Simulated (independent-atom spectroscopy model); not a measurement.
**Ion backscattering of Ho₆Mn₂₃**

Material: Ho₆Mn₂₃, density 8.597 g/cm³ (from a DFT-relaxed cell). Simulated ion backscattering from a thin film (Rutherford cross sections with L'Ecuyer screening, mean atomic weights, no energy loss or resonances); ideal resolution, and atoms about as light as the ion give no peak.

Conditions: 2 MeV ⁴He ions, scattering angle 170°.

| energy (keV) | assignment | relative intensity | kinematic factor | cross section (b/sr) |
| --- | --- | --- | --- | --- |
| 1497 | Mn | 53.4 | 0.7485 | 0.811 |
| 1816 | Ho | 100.0 | 0.9081 | 5.82 |

**Question.** How do the shares of the listed intensity compare with the atomic fractions?

**Answer.** Ho: 65.2 % of the intensity, 20.7 % of the atoms; Mn: 34.8 % of the intensity, 79.3 % of the atoms. The Rutherford cross section grows roughly as Z².
